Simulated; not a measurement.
The relaxed structure here is a generated cell of GeS: the first start was made by placing the elements on the sites of a structure type, and the end was not matched to a known phase here, so it may be hypothetical.

A relaxed structure of GeS. Space group P-6m2 (No. 187), AFLOW prototype AB_hP2_187_d_a (B_h, as in WC). These are PBEsol (plane waves to 420 eV, PAW, scalar-relativistic) values and carry that method's errors.

```cif
data_GeS
_chemical_formula_sum 'Ge1 S1'
_space_group_name_H-M_alt 'P 1'
_space_group_IT_number 1
_cell_length_a 3.53611
_cell_length_b 3.53611
_cell_length_c 3.49899
_cell_angle_alpha 90.000
_cell_angle_beta 90.000
_cell_angle_gamma 120.000
loop_
_space_group_symop_operation_xyz
  'x, y, z'
loop_
_atom_site_label
_atom_site_type_symbol
_atom_site_fract_x
_atom_site_fract_y
_atom_site_fract_z
_atom_site_occupancy
Ge1 Ge 0.00000 0.00000 0.00000 1
S1 S 0.66667 0.33333 0.50000 1
```

- Volume per atom: 18.94 Å³
- Band gap: zero (metallic)
- Density of states at the Fermi level: about 0.36 states/eV/atom (0.05 eV Fermi–Dirac broadening, 15×15×13 k-mesh)
- Shortest distances: Ge–S 2.69 Å; Ge–Ge 3.50 Å; S–S 3.50 Å
- k-mesh: 15×15×13

Band energies at high-symmetry points (eV from the Fermi level; labels of this space group; no spin-orbit coupling), from −5 eV up to 2.6 eV:

```
point                energies
-----  ----------------------
Γ           -3.56 -1.90 -1.90
M      -3.41 -1.91 -1.90 2.03
K        -1.62 0.93 1.70 2.48
A       -1.03 -1.03 1.41 1.81
L                  -1.92 1.45
H                 -3.73 -1.75
```

No spin polarisation in the result.

The run could not lower the symmetry of its start; a shaken copy of this end point relaxes with PBEsol to P3m1 (No. 156), 0.12 eV/atom lower.
